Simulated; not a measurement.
Crystals of one structure type (zinc blende) and one family of elements, relaxed and computed with DFT-r²SCAN with PAW potentials.

```
crystal  V (Å³/atom)  K_Hill (GPa)
-------  -----------  ------------
BN              5.88           392
BP             11.67           169
BAs            13.69           141
GaP            20.25          87.8
GaAs           22.74             ?
InP            25.76          68.4
GaSb           28.81          53.6
```

Task: Fit a straight line to ln K against ln V and predict the withheld value.

Result: Least squares on the 6 shown rows: ln K = -1.22 × ln V + (8.136), with a scatter of 3 %. For GaAs this gives 75.5. The run itself gave 72.4, a miss slightly larger than the scatter.

All cells were relaxed under the symmetry of their starts (and spin orders); stability against distortions was not tested throughout. Spin–orbit coupling is left out wherever it is not named.

Potentials: the later of the program's two PAW sets.
